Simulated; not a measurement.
Te2Ru:
```cif
data_Ru2Te4
_chemical_formula_sum 'Te4 Ru2'
_space_group_name_H-M_alt 'Pnnm'
_space_group_IT_number 58
_space_group_name_Hall '-P 2 2n'
_cell_length_a 5.34791
_cell_length_b 6.46679
_cell_length_c 4.06759
_cell_angle_alpha 90.000
_cell_angle_beta 90.000
_cell_angle_gamma 90.000
loop_
_space_group_symop_operation_xyz
  'x, y, z'
  '-x, -y, -z'
  '-x, -y, z'
  'x, y, -z'
  'x+1/2, -y+1/2, -z+1/2'
  '-x+1/2, y+1/2, z+1/2'
  '-x+1/2, y+1/2, -z+1/2'
  'x+1/2, -y+1/2, z+1/2'
loop_
_atom_site_label
_atom_site_type_symbol
_atom_site_symmetry_multiplicity
_atom_site_Wyckoff_symbol
_atom_site_fract_x
_atom_site_fract_y
_atom_site_fract_z
_atom_site_occupancy
Te1 Te 4 g 0.22160 0.36644 0.00000 1
Ru1 Ru 2 a 0.00000 0.00000 0.00000 1
```

Relaxed with PBE.

Which orbitals make up the states near the band edges in DFT-PBE with PAW potentials?

Top 1 eV of the valence band: Ru 4d 62 %, Te 5p 33 %. Bottom 1 eV of the conduction band: Te 5p 44 %, Ru 4d 43 %, Te 5s 9 %. Projections are on Löwdin-orthogonalised atomic valence shells; empty p or d shells of many metals are not among them.

Tabulate the density of states.

States/eV per cell of 6 atoms, in 0.25 eV bins, energy from the valence-band maximum.

```
E (eV)  total  Te 5p  Ru 4d  Ru 5s
------  -----  -----  -----  -----
-7.86    0.00   0.00   0.00   0.00
-7.61    0.00   0.00   0.00   0.00
-7.36    0.00   0.00   0.00   0.00
-7.11    0.00   0.00   0.00   0.00
-6.86    0.00   0.00   0.00   0.00
-6.61    0.00   0.00   0.00   0.00
-6.36    0.03   0.02   0.00   0.00
-6.11    0.73   0.58   0.09   0.05
-5.86    4.67   3.63   0.64   0.27
-5.61    7.23   5.36   1.27   0.38
-5.36    3.73   2.78   0.64   0.21
-5.11    3.01   2.11   0.63   0.13
-4.86    3.88   2.65   0.93   0.14
-4.61    3.87   2.50   1.13   0.10
-4.36    4.38   2.66   1.52   0.09
-4.11    5.82   3.28   2.31   0.11
-3.86    6.38   3.49   2.60   0.11
-3.61    6.20   3.58   2.26   0.13
-3.36    5.29   3.38   1.56   0.11
-3.11    4.80   2.96   1.55   0.09
-2.86    4.79   2.84   1.64   0.08
-2.61    5.38   3.14   1.92   0.07
-2.36    5.32   2.66   2.40   0.06
-2.11    5.38   2.13   3.00   0.06
-1.86    7.92   2.42   5.17   0.07
-1.61    7.45   1.56   5.58   0.07
-1.36    9.07   1.65   7.04   0.08
-1.11   10.56   2.03   8.07   0.11
-0.86    5.86   1.60   3.96   0.06
-0.61    3.60   1.16   2.27   0.03
-0.36    2.43   1.15   1.16   0.01
-0.11    0.22   0.14   0.07   0.00
0.14     0.00   0.00   0.00   0.00
0.39     0.54   0.09   0.36   0.01
0.64     2.43   0.79   1.27   0.03
0.89     5.52   2.48   2.32   0.06
1.14     5.73   2.87   2.21   0.05
1.39     3.85   2.13   1.37   0.02
1.64     4.52   2.53   1.59   0.02
1.89     5.25   3.04   1.76   0.03
2.14     3.56   2.12   1.13   0.03
2.39     3.21   1.94   0.98   0.03
2.64     4.88   2.96   1.47   0.04
2.89     4.19   2.54   1.27   0.02
3.14     2.59   1.53   0.80   0.01
3.39     1.31   0.77   0.40   0.01
3.64     0.40   0.24   0.12   0.00
3.89     0.01   0.00   0.00   0.00
4.14     0.20   0.01   0.00   0.02
4.39     0.80   0.07   0.02   0.09
4.64     1.66   0.17   0.04   0.25
4.89     2.51   0.29   0.07   0.49
5.14     3.03   0.35   0.07   0.65
```

The workflow started from a Materials Project entry (that database holds measured and hypothetical structures alike); the Crystallography Open Database files this formula in space group No. 58, but the cells were not matched. Whether it is the stable phase at ambient conditions was not checked. The PBE relaxation kept the symmetry of its start; whether a distortion lowers the energy is not shown. The run is not spin-polarised. Spin–orbit coupling is left out wherever it is not named.

Potentials: the earlier of the program's two PAW sets.
